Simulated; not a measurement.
A starting guess for TiGe₂:

```yaml
crystal:
  lattice:
    - [0.00000, 3.15312, 3.15312]
    - [3.15312, 0.00000, 3.15312]
    - [3.15312, 3.15312, 0.00000]
  atoms:
    - { symbol: Ti, position: [0.00000, 0.00000, 0.00000] }
    - { symbol: Ge, position: [0.25000, 0.25000, 0.25000] }
    - { symbol: Ge, position: [0.75000, 0.75000, 0.75000] }
```

What pressure does PBE (plane waves, PAW) find here?

-3.8 GPa.

Cell and atoms are relaxed under the start's symmetry. What changes?

The volume shrinks by 5.7 % and the energy changes by -15 meV/atom; space group Fm-3m. Structure at the end of this first relaxation, on a coarse k-mesh:
```yaml
crystal:
  lattice:
    - [0.00000, 3.09179, 3.09179]
    - [3.09179, 0.00000, 3.09179]
    - [3.09179, 3.09179, 0.00000]
  atoms:
    - { symbol: Ti, position: [0.00000, 0.00000, 0.00000] }
    - { symbol: Ge, position: [0.25000, 0.25000, 0.25000] }
    - { symbol: Ge, position: [0.75000, 0.75000, 0.75000] }
```

The cell is a constructed one: a structure type filled with these elements; neither database checked (COD, Materials Project) lists it. COD files the formula under space group No. 70, so this cell is another polymorph or a model. Whether it is the stable phase at ambient conditions was not checked. The PBE relaxation kept the symmetry of its start; its stability against distortions is not shown here. No spin polarisation was allowed.

Potentials: the later of the program's two PAW sets.
